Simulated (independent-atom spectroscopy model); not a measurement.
**X-ray reflectivity of SiO₂ / Si**

Calculated: specular X-ray reflectivity by Parratt recursion with Névot-Croce roughness and Henke factors; no beam divergence or background; θ is the grazing angle of incidence, not 2θ. Photon energy 8047.8 eV; layers from the top.

```
layer  density (g/cm³)  thickness (nm)  roughness of its top (nm)
 SiO₂             1.87            2.91                        0.8
   Si             2.33       substrate                       0.18
```

```
θ (°)  log₁₀ R
  0.1    -0.01
 0.15    -0.02
  0.2    -0.04
 0.25    -0.89
  0.3    -1.50
 0.35    -1.93
  0.4    -2.28
 0.45    -2.60
  0.5    -2.89
 0.55    -3.17
  0.6    -3.43
 0.65    -3.69
  0.7    -3.94
 0.75    -4.16
  0.8    -4.36
 0.85    -4.52
  0.9    -4.63
 0.95    -4.70
    1    -4.75
 1.05    -4.79
  1.1    -4.83
 1.15    -4.87
  1.2    -4.92
 1.25    -4.97
  1.3    -5.03
 1.35    -5.10
  1.4    -5.18
 1.45    -5.26
  1.5    -5.36
 1.55    -5.45
  1.6    -5.56
 1.65    -5.67
  1.7    -5.79
 1.75    -5.92
  1.8    -6.05
 1.85    -6.18
  1.9    -6.31
 1.95    -6.44
    2    -6.56
 2.05    -6.67
  2.1    -6.76
 2.15    -6.83
  2.2    -6.88
 2.25    -6.91
  2.3    -6.94
 2.35    -6.96
  2.4    -6.97
 2.45    -6.99
  2.5    -7.01
 2.55    -7.04
  2.6    -7.06
 2.65    -7.09
  2.7    -7.12
 2.75    -7.16
  2.8    -7.19
 2.85    -7.23
  2.9    -7.27
 2.95    -7.31
    3    -7.35
 3.05    -7.39
```

The reflectivity stays below one half from 0.25° on. Away from its ends the grid shows no minima deeper than 0.02 in log₁₀ R, and log₁₀ R is -7.4 at 3.05°.
